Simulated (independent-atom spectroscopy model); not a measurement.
Calculated for a thin film: kinematic factor at the mean atomic weight, Rutherford cross section in the laboratory frame with L'Ecuyer screening, area = atoms × cross section. Energy loss, isotope splitting and nuclear resonances are left out, resolution is ideal, and atoms about as light as the ion give no peak. Conditions: 0.2 MeV ¹H ions, scattering angle 170°.

Question: Which composition gives this spectrum?

```
energy (keV)  relative intensity
       128.1                 6.5
       184.0               100.0
```

In this model the signal per atom, relative to the largest, is 0.0327 for the peak at 128.1, 1.00 for the peak at 184.0.

A. TiBe₃
B. Ti₃Be
C. TiBe
D. TiBe₂

Answer: D. Assignments: 128.1 Be, 184.0 Ti. Intensity over signal per atom gives Be 6.5/0.0327 ≈ 200, Ti 100.0/1.00 ≈ 100, in the ratio 2 : 1.
